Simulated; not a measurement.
Here is the system:

Al2O:
```
Al2O
1.0
    0.00000     2.84652     2.84652
    2.84652     0.00000     2.84652
    2.84652     2.84652     0.00000
Al O
2 1
Direct
  0.25000   0.25000   0.25000
  0.75000   0.75000   0.75000
  0.00000   0.00000   0.00000
```

This is the PBE-relaxed structure.

Task: All from plane-wave PAW PBE, unless another level is named. Predict the electronic character.

Result: metallic (no gap).

Task: What about the density of states at the Fermi level?

Result: 0.82 states/eV per atom (mean over ±0.08 eV).

Task: What about the formation energy from the elements (no fitted shifts)?

Result: 0.12 eV/atom.

Space group Fm-3m (anti-fluorite). The start of the workflow was typed in or built on a structure type; the Crystallography Open Database files this formula in space group No. 225, but the cells were not matched. Whether it is the stable phase at ambient conditions was not checked. Symmetry was held in the PBE relaxation; its stability against distortions is not shown here. The references are the lowest solids computed at this level, not always the standard phases (solids in place of the gases).

Potentials: the earlier of the program's two PAW sets.
